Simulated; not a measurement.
K2PtC2 in space group P-3m1 (No. 164; K on 2d, Pt on 1b, C on 2c) at seven volumes, DFT-PBEsol with PAW potentials, shape and atoms relaxed at each. One row is withheld.

```json
[
 {"V (Å³/atom)": "21.262", "P (GPa)": "3.35", "gap on the k-mesh (eV)": "0.96"},
 {"V (Å³/atom)": "21.963", "P (GPa)": "?", "gap on the k-mesh (eV)": "?"},
 {"V (Å³/atom)": "22.664", "P (GPa)": "0.93", "gap on the k-mesh (eV)": "0.90"},
 {"V (Å³/atom)": "23.365", "P (GPa)": "0.00", "gap on the k-mesh (eV)": "0.87"},
 {"V (Å³/atom)": "24.066", "P (GPa)": "-0.78", "gap on the k-mesh (eV)": "0.85"},
 {"V (Å³/atom)": "24.767", "P (GPa)": "-1.44", "gap on the k-mesh (eV)": "0.82"},
 {"V (Å³/atom)": "25.468", "P (GPa)": "-2.00", "gap on the k-mesh (eV)": "0.80"}
]
```

Q: Fit the shown pressures and predict the withheld one.

A: Third-order Birch–Murnaghan: P = (3/2)B₀(x^(7/2) − x^(5/2))[1 + (3/4)(B′ − 4)(x − 1)] with x = (V₀/V)^(2/3). Least squares on the six rows gives V₀ = 23.366 Å³/atom, B₀ = 28.40 GPa, B′ = 4.71. At V = 21.963, x = 1.0421 and P = 2.04 GPa. The run itself gave 2.03 GPa.

Q: Do the same for the gap.

A: A parabola in y = ln(V/V₀) gives E_g = 0.87 + (-0.9)y + (0)y² eV; at y = -0.0619 that is 0.93 eV. The run gave 0.93 eV.

The workflow started from a Materials Project entry (that database holds measured and hypothetical structures alike); the Crystallography Open Database copy checked does not list it. Its standing as an ambient phase is unchecked. The cell was relaxed with PBEsol under the symmetry of its start; whether a distortion lowers the energy is not shown. The run is not spin-polarised. Spin–orbit coupling is left out wherever it is not named.

Potentials: the later of the program's two PAW sets.
